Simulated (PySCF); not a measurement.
**What different calculations give for C6H10 (SMILES CC1=CCCC1)**

**Molecular properties.** Dipole moment: 0.27 D (PBE/def2-TZVP, PySCF) [1]. Dipole moment: 0.29 D (r2SCAN/def2-TZVP, PySCF) [1]. Highest occupied level: -5.41 eV (PBE/def2-TZVP, PySCF) [1]. Highest occupied level: -5.57 eV (r2SCAN/def2-TZVP, PySCF) [1]. Mean static polarisability: 72.6 bohr³ (PBE/def2-TZVP, PySCF) [1]. Mean static polarisability: 71.4 bohr³ (r2SCAN/def2-TZVP, PySCF) [1]. Orbital gap: 5.09 eV (PBE/def2-TZVP, PySCF) [1]. Orbital gap: 5.50 eV (r2SCAN/def2-TZVP, PySCF) [1].

[1] gas phase, geometry r2SCAN-D4/def2-SVP.

Each value carries the errors of the level beside it; levels differ from row to row.
